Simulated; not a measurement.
NbAl3 in space group I4/mmm (No. 139; Al on 2b, Al on 4d, Nb on 2a) at seven volumes, the unnamed program at the PBEsol level (PAW), shape and atoms relaxed at each. One row is withheld.

| V (Å³/atom) | P (GPa) |
|---|---|
| 14.250 | 15.17 |
| 14.720 | 9.32 |
| 15.190 | 4.30 |
| 15.659 | -0.01 |
| 16.129 | ? |
| 16.599 | -6.90 |
| 17.069 | -9.63 |

Task: Fit the shown pressures and predict the withheld one.

Result: P = (3/2)B₀(x^(7/2) − x^(5/2))[1 + (3/4)(B′ − 4)(x − 1)] with x = (V₀/V)^(2/3). Least squares on the six rows gives V₀ = 15.658 Å³/atom, B₀ = 133 GPa, B′ = 4.05. At V = 16.129, x = 0.9804 and P = -3.71 GPa. The run itself gave -3.71 GPa.

The first step of the workflow began from a Materials Project structure, measured or hypothetical; the Crystallography Open Database copy checked does not list it. It is the ordered D0₂₂ (TiAl₃-type) structure, a tetragonal superstructure of fcc. Whether it is the stable phase at ambient conditions was not checked. Symmetry was held in the PBEsol relaxation; of distortions, only those at the zone centre were tested. No spin polarisation was allowed.

Potentials: the later of the program's two PAW sets.
